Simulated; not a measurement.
La2WN4 (I4/mmm), relaxed and computed with several functionals (plane waves, PAW).

| functional | a (Å) | c (Å) | V (Å³/atom) | ΔH_f (eV/atom) | B₀ by P(V) fit (GPa) |
|---|---|---|---|---|---|
| PBE | 3.996 | 12.751 | 14.54 | -1.10 | 190 |
| PBEsol | 3.960 | 12.613 | 14.13 | -1.24 | 204 |
| r²SCAN | 3.978 | 12.748 | 14.41 | -1.33 | 202 |

Typed or built starts, not in the databases checked: La2WN4, I4/mmm (La on 4e, W on 2a, N on 4e, N on 4c). Began spin-polarised and lost the moments: La2WN4, I4/mmm (La on 4e, W on 2a, N on 4e, N on 4c) with PBE; La2WN4, I4/mmm (La on 4e, W on 2a, N on 4e, N on 4c) with PBEsol; La2WN4, I4/mmm (La on 4e, W on 2a, N on 4e, N on 4c) with r²SCAN. All cells were relaxed under the symmetry of their starts (and spin orders); stability against distortions was not tested throughout. Scalar-relativistic: spin–orbit coupling is off unless named, which matters more the heavier the elements.

Potentials: the later of the program's two PAW sets.

The program is a plane-wave DFT code.

Formation energies count from the lowest solids of the elements computed at the same level, not from gases.
